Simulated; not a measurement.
**Course of a relaxation: TbAuO3**

Recipe of this trial structure of TbAuO3: random cell by space group and Wyckoff sites (P6/mmm, No. 191). The dimensions are guesses.

```yaml
crystal:
  lattice:
    - [4.67185, 0.00000, 0.00000]
    - [-2.33593, 4.04594, 0.00000]
    - [0.00000, 0.00000, 4.51140]
  atoms:
    - { symbol: Tb, position: [0.00000, 0.00000, 0.50000] }
    - { symbol: Au, position: [0.00000, 0.00000, 0.00000] }
    - { symbol: O, position: [0.50000, 0.00000, 0.50000] }
    - { symbol: O, position: [0.00000, 0.50000, 0.50000] }
    - { symbol: O, position: [0.50000, 0.50000, 0.50000] }
```

All numbers below come from DFT PBE, scalar-relativistic, plane waves, PAW, and for the lanthanide a 4f-in-core norm-conserving potential. Cutoff 690 eV, Gaussian smearing, Γ-centred meshes. Cell and atoms relax first on a coarse mesh and then on a finer one. In between, the cell is made exact in the group found at 0.06 Å. In metals the finer mesh still leaves noise of several meV/atom or more. The steps can't lower the symmetry of their start. No spin polarisation in the relaxation; trial moments died out in a coarse test.

Steps on the 6×6×4 mesh (5 atoms, 13 steps). The free energy counts from the last step; the plane-wave basis is renewed at times, which shifts energy and pressure.

| step | ΔF (meV/atom) | V (Å³/atom) | P (GPa) |
| --- | --- | --- | --- |
| 1 | 692.5 | 17.05 | 14.07 |
| 2 | 425.9 | 17.61 | 8.66 |
| 3 | 246.7 | 17.99 | 6.12 |
| 4 | 136.0 | 18.62 | 3.58 |
| 5 | 70.3 | 19.29 | 1.73 |
| 6 | 34.7 | 19.90 | 0.73 |
| 7 | 19.8 | 20.50 | 0.10 |
| 8 | 18.2 | 20.75 | 0.07 |
| 9 | 3.6 | 20.75 | 0.77 |
| 10 | 0.3 | 21.31 | 0.08 |
| 11 | 0.3 | 21.31 | 0.08 |
| 12 | 0.0 | 21.47 | 0.03 |
| 13 | 0.0 | 21.47 | 0.02 |

The relaxed structure, after a last relaxation on the converged mesh:

```xyz
5
Lattice="4.4793 0.0000 0.0000 -2.2397 3.8792 0.0000 0.0000 0.0000 6.2030" Properties=species:S:1:pos:R:3 pbc="T T T"
Tb    0.0000    0.0000    3.1015
Au    0.0000    0.0000    0.0000
O     2.2397    0.0000    3.1015
O    -1.1198    1.9396    3.1015
O     1.1198    1.9396    3.1015
```

The symmetry stays P6/mmm (No. 191). The volume per atom grows by 26.4 %, from 17.1 to 21.6 Å³. The shortest distance goes from 2.26 Å (Tb–Au) to 2.24 Å (Tb–O and O–O). The ratio c/a of the conventional cell changes by a factor of 1.43. The energy falls by about 0.69 eV/atom (the start's value is from the coarse mesh). Tb has 6 O at 2.24 Å and 2 Au at 3.10 Å; around Au lie 2 Tb at 3.10 Å; O is surrounded by 2 Tb at 2.24 Å and 4 O at 2.24 Å.

* Volume per atom: 21.56 Å³
* Density: 6.22 g/cm³
* Formation energy: −0.42 eV/atom
* Gap on the 12×12×6 mesh of the 5-atom cell: 0 eV (a metal)

Energies over the elements count from the elements' standard structures at the same level (O₂ as a molecule), with no fitted energy shifts.

The last run used Gaussian smearing of 0.10 eV. These runs have no spin–orbit coupling, which can matter for Au. Trial moments died out on the coarse mesh, so the last step has no spin; another magnetic start might hold. A structure relaxed within its symmetry needn't be a true minimum. In all, the 3 runs took 4.2 min on 1 thread of Arm Neoverse V1, on a shared host. Another cell of TbAuO3 relaxed alike, in Pm-3m, lies 0.65 eV/atom lower, so this cell isn't the stable form at this level.

The lanthanide is trivalent by construction, without f bands, f moments or other valences. The reference runs of the other elements, and any phases without the lanthanide, used 420 eV, which shifts energies against them by under 10 meV/atom. The lanthanide's reference is the lowest of its hcp, dhcp and fcc cells.
